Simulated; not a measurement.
An unnamed-code run. Input:

Unnamed-code input:
```yaml
crystal:
  lattice:
    - [0.0, 1.7857691082, 1.7857691082]
    - [1.7857691082, 0.0, 1.7857691082]
    - [1.7857691082, 1.7857691082, 0.0]
  atoms:
    - { symbol: C, position: [0.0, 0.0, 0.0] }
    - { symbol: C, position: [0.25, 0.25, 0.25] }
kpoints:
  mp_grid: { grid: [13, 13, 13] }
basis: { xc_grid: 2 }
hamiltonian:
  xc: pbe
  pseudopotentials: { kind: paw }
scf:
  occupations: { method: gaussian, width: 0.01 }
relax:
  f_tol: 0.01
  max_steps: 60
  cell: { stress_tol: 0.03 }
output: { eigenvalues: true }
```

Output (shortened):

```
Relaxation: its limit of steps is 60 (relax.max_steps)
Pseudopotentials: kind: paw
Pseudopotential: C, paw, valence charge 4
Functional definition: PBE
Crystal: 2 atoms, lattice volume = 11.390 Å³
Basis set: ecut = 420 eV, 229 PW (Γ), exchange–correlation on 36×36×36 points (8 copies of the dense FFT grid, shifted against one another)
Bands: 8, of which v1, the nominal top of the filled ones, is band 4 counted from 1 (3 counted from 0)
Symmetry: 48 space group operations
Space group: Fd-3m (ITA 227), of the structure as read, at distance tolerance 2.2e-5 Å
k-points: 84 of 2197
Initial wavefunctions: pseudopotential atomic-orbital guess
Eigensolver: davidson
Functional: x = pbe(κ = 0.804, μ = 0.2195149727645171), c = pbe(β = 0.06672455060314922)
SCF iter   1: F=—  HF=-501.615610 eV  |F-HF|=—  |Δ(HF+E_count)|=         —  Δρ=1.78e-3  dr2=1.06e-4  ethr=1.77e-3  ⟨swp⟩=5.5  Hψ=4518  notcnv=0
all-band conjugate gradients solve this SCF's bands
preconditioner: auto → none
SCF iter   2: F=—  HF=-501.615692 eV  |F-HF|=—  |Δ(HF+E_count)|=   8.13e-5  Δρ=9.18e-4  dr2=2.88e-5  ethr=1.32e-6  ⟨swp⟩=2.0  Hψ=1964  notcnv=0
SCF iter   3: F=—  HF=-501.615742 eV  |F-HF|=—  |Δ(HF+E_count)|=   4.98e-5  Δρ=1.40e-4  dr2=1.45e-6  ethr=3.60e-7  ⟨swp⟩=2.0  Hψ=1296  notcnv=0
SCF iter   4: F=—  HF=-501.615741 eV  |F-HF|=—  |Δ(HF+E_count)|=   5.00e-7  Δρ=6.06e-5  dr2=2.35e-7  ethr=1.82e-8  ⟨swp⟩=1.8  Hψ=880  notcnv=0
iter 5 did not close the SCF: its close was put off for the readings that it lacked (scf_convergence_deferred on its scf_iter line)
SCF iter   5: F=-501.615741 eV  HF=-501.615741 eV  |F-HF|=2.47e-10  |Δ(HF+E_count)|=   2.39e-8  Δρ=2.28e-6  dr2=2.02e-10  ethr=2.93e-9  ⟨swp⟩=2.5  Hψ=1011  notcnv=0
SCF iter   6: F=-501.615741 eV  HF=-501.615741 eV  |F-HF|=6.76e-12  |Δ(HF+E_count)|=  3.15e-10  Δρ=2.62e-7  dr2=2.30e-12  ethr=2.53e-12  ⟨swp⟩=1.0  Hψ=1949  notcnv=0
SCF 1 converged in 6 iterations: F = -501.615741 eV  dr2 = 2.30e-12
relax step   1: F+E_penalty+E_count = -501.61574106 eV  Δ(F+E_penalty+E_count) = +0.000e0 eV  max|allowed force component| = 2.776e-17 eV/Å  Δτ_max = 0.0000 Å  P = +0.017 GPa  Ω = 11.390 Å³  (6 SCF iters, dr2 threshold 1.00e-7 eV, accepted)
Crystal: 2 atoms, lattice volume = 11.390 Å³
Initial density: handed on by an earlier stage of this run
Initial wavefunctions: pseudopotential atomic-orbital guess (no wavefunctions were taken with the density)
iter 1 solved again at ethr=2.22e-8 eV; its pass at ethr=3.10e-3 eV (dr2=1.78e-6 eV) is discarded
SCF iter   1: F=—  HF=-501.615740 eV  |F-HF|=—  |Δ(HF+E_count)|=         —  Δρ=2.40e-7  dr2=2.21e-12  ethr=2.22e-8  ⟨swp⟩=3.3  Hψ=6654  notcnv=0
preconditioner: auto → none
SCF iter   2: F=—  HF=-501.615741 eV  |F-HF|=—  |Δ(HF+E_count)|=   7.90e-7  Δρ=1.62e-7  dr2=1.02e-12  ethr=1.00e-12  ⟨swp⟩=2.6  Hψ=1066  notcnv=0
iter 3 did not close the SCF: its close was put off for the readings that it lacked (scf_convergence_deferred on its scf_iter line)
SCF iter   3: F=-501.615741 eV  HF=-501.615741 eV  |F-HF|=7.39e-13  |Δ(HF+E_count)|=  2.44e-12  Δρ=6.99e-8  dr2=2.05e-13  ethr=1.00e-12  ⟨swp⟩=1.0  Hψ=672  notcnv=0
iter 4 did not close the SCF: its close was put off for the readings that it lacked (scf_convergence_deferred on its scf_iter line)
SCF iter   4: F=-501.615741 eV  HF=-501.615741 eV  |F-HF|=5.68e-14  |Δ(HF+E_count)|=  6.82e-13  Δρ=1.88e-9  dr2=1.88e-16  ethr=1.00e-12  ⟨swp⟩=1.0  Hψ=672  notcnv=0
iter 5 did not close the SCF: its close was put off for the readings that it lacked (scf_convergence_deferred on its scf_iter line)
SCF iter   5: F=-501.615741 eV  HF=-501.615741 eV  |F-HF|=0.00e0  |Δ(HF+E_count)|=    0.00e0  Δρ=9.61e-10  dr2=5.98e-17  ethr=1.00e-12  ⟨swp⟩=1.0  Hψ=672  notcnv=0
iter 6 did not close the SCF: its close was put off for the readings that it lacked (scf_convergence_deferred on its scf_iter line)
SCF iter   6: F=-501.615741 eV  HF=-501.615741 eV  |F-HF|=1.14e-13  |Δ(HF+E_count)|=  5.68e-14  Δρ=5.17e-10  dr2=2.26e-17  ethr=1.00e-12  ⟨swp⟩=1.0  Hψ=672  notcnv=0
SCF iter   7: F=-501.615741 eV  HF=-501.615741 eV  |F-HF|=1.71e-13  |Δ(HF+E_count)|=  5.68e-14  Δρ=3.02e-10  dr2=5.20e-18  ethr=1.00e-12  ⟨swp⟩=1.1  Hψ=1691  notcnv=0
SCF 2 converged in 7 iterations: F = -501.615741 eV  dr2 = 5.20e-18
relax step   2: F+E_penalty+E_count = -501.61574106 eV  Δ(F+E_penalty+E_count) = -5.116e-13 eV  max|allowed force component| = 2.776e-17 eV/Å  Δτ_max = 0.0000 Å  P = +0.017 GPa  Ω = 11.390 Å³  stress off target by 1.69e-2 GPa  SCF on the basis re-selected at this cell (its energy is not comparable with the rows above)  (7 SCF iters)
basis re-selected at this cell: Δ(F+E_penalty+E_count) = -5.116e-13 eV, ΔP = +0.000 GPa vs the last step
the relaxation is at rest under the 48 symmetry operations that the run kept from its start: a minimum is not shown …
SCF converged after 7 iterations
Stability not checked (too_few_readings)
Free energy (F): -501.615741 eV
Harris-Foulkes:  -501.615741 eV  (|F-HF|=1.71e-13)
Internal energy: -501.615741 eV  (E = F + TS)
E sigma→0 (E₀):  -501.615741 eV
Fermi energy:    15.314430 eV
--- Per-component energies (eV) ---
  E_band       = 34.323532
  E_kinetic    = 184.258191
  E_local      = -122.694147  (includes V_loc(G=0)·N_el)
  E_nonlocal   = 53.267637
  E_hartree    = 26.824870
  E_xc         = -97.359266
  E_vxc        = -120.862316  (∫ρ·V_xc dr)
  E_paw        = -198.419153  (= ΣΔE_a)
  E_vpaw       = -13.295591  (= ΣTr[D̂ρ^β])
  E_aug_tail   = 0.000018  (compensation charges beyond the density's cutoff)
  E_ewald      = -347.493892
  E_smearing   =  0.000000  (= −TS)
  E_closure    = 0.000000  (closes the sum)
  Σ components = -501.615741   (vs F -501.615741, Δ=0.00e0)
  [band-id]    e_kinetic+e_local+e_nonlocal+2·e_hartree+e_vxc+e_vpaw+e_augmentation_tail = 34.323532   (vs E_band 34.323532, Δ=1.76e-8)
--- Forces (eV/Å), atoms counted from 1 ---
  atom   1  C      0.00000000     0.00000000     0.00000000
  atom   2  C      0.00000000     0.00000000     0.00000000
  max |Σ_I F_I| component: 9.25e-17 eV/Å
--- Stress (GPa, compression-positive) ---
        0.016923       0.000000       0.000000
        0.000000       0.016923       0.000000
        0.000000       0.000000       0.016923
  P = ⅓ Tr σ = 0.0169 GPa (0.169 kbar)
  The stress holds the Pulay correction. Without it, at fixed plane waves, as pw.x and ABINIT print it: P = -1.0241 GPa
  The stress includes an estimate of the error left by incomplete SCF convergence (largest component  0.0000 GPa; it does not cover the PAW one-centre terms).
--- Band table (eV; the first three rows and the last of 84) ---
  k-point 0: bands = ["-8.1811", "13.2440", "13.2440", "13.2440", "18.8266", "18.8266", "18.8266", "26.4301"]
  k-point 1: bands = ["-8.0177", "12.1806", "12.9653", "12.9653", "19.1900", "19.1900", "19.4512", "26.5747"]
  k-point 2: bands = ["-7.5293", "9.9185", "12.3376", "12.3376", "20.0131", "20.0131", "20.4625", "26.9963"]
  k-point 83: bands = ["0.4871", "1.9323", "4.6277", "5.6043", "23.4259", "23.4976", "25.2662", "26.5722"]
  band table: 8 of 8 bands, residual norms ≤ 1.0e-3 eV
--- Relaxed structure (1 steps of the walk, 1 accepted, 1 SCFs on fresh bases) ---
  F+E_penalty+E_count = -501.61574106 eV   max|allowed force component| = 2.776e-17 eV/Å   (the final SCF, on the basis selected at the relaxed cell)
to start a new deck from the relaxed geometry:
  cell:  # Å, volume = 11.3895 Å³
    - [0.0, 1.7857691082, 1.7857691082]
    - [1.7857691082, 0.0, 1.7857691082]
    - [1.7857691082, 1.7857691082, 0.0]
  atoms:
    - { symbol: C, position: [0.0, 0.0, 0.0] }
    - { symbol: C, position: [0.25, 0.25, 0.25] }
```

Cost: about 1.9 core-seconds (a rough figure) on shared cores.

The cell was relaxed with PBE under the symmetry of its start.

Potentials: the later of the program's two PAW sets.

The unnamed code is a plane-wave DFT program.
